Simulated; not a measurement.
SiB₂Mo₅:
```xyz
16
Lattice="-2.9993 2.9993 5.5087 2.9993 -2.9993 5.5087 2.9993 2.9993 -5.5087" Properties=species:S:1:pos:R:3 pbc="T T T"
Si     0.0000     0.0000     8.2631
Si     0.0000     0.0000     2.7544
B      2.2690    -0.7303     5.5087
B      0.7303     3.7296     0.0000
B      0.7303     2.2690     5.5087
B      2.2690     0.7303     0.0000
Mo     0.0000     0.0000     0.0000
Mo     0.0000     0.0000     5.5087
Mo     2.0155     0.9838     7.0443
Mo     0.9838     2.0155    -1.5356
Mo    -0.9838     2.0155     7.0443
Mo     3.9830     0.9838    -1.5356
Mo     0.9838     2.0155     1.5356
Mo     2.0155     0.9838     3.9732
Mo     3.9830     0.9838     1.5356
Mo    -0.9838     2.0155     3.9732
```

Relaxed with PBEsol. Special points in fractions of this cell's reciprocal vectors: Γ (0.000, 0.000, 0.000); X (0.000, 0.000, 0.500); P (0.250, 0.250, 0.250); N (0.000, 0.500, 0.000); M (0.500, 0.500, -0.500); S (0.324, 0.676, -0.324); S0 (-0.324, 0.324, 0.324); R (-0.148, 0.148, 0.500); G (0.500, 0.500, -0.148).

Question: List the band energies nearest the Fermi level at these points for PBEsol with spin–orbit coupling in a plane-wave PAW code.

Answer: In eV from the Fermi level; about four levels below and three above (degenerate sets whole), none deeper than 8.9 eV; points with the same levels are listed once.

```tsv
k	below	above
Γ	-0.31 -0.31 -0.22 -0.22	0.42 0.42 0.48 0.48
X	-0.66 -0.66 -0.23 -0.23	0.24 0.24 0.38 0.38
P	-0.28 -0.28 -0.28 -0.28	0.03 0.03 0.03 0.03
N	-0.01 -0.01 -0.01 -0.01	0.27 0.27 0.27 0.27
M	-0.34 -0.34 -0.19 -0.19	0.05 0.05 0.15 0.15
S	-0.16 -0.16 -0.10 -0.10	0.20 0.20 0.39 0.39
R	-0.35 -0.35 -0.09 -0.09	0.14 0.14 0.37 0.37
```

Space group I4/mcm. The first step of the workflow began from a Materials Project structure, measured or hypothetical; the Crystallography Open Database files this formula in space group No. 140, but the cells were not matched. Whether it is the stable phase at ambient conditions was not checked. Symmetry was held in the PBEsol relaxation; whether a distortion lowers the energy is not shown. No spin polarisation was allowed.

Potentials: the later of the program's two PAW sets.
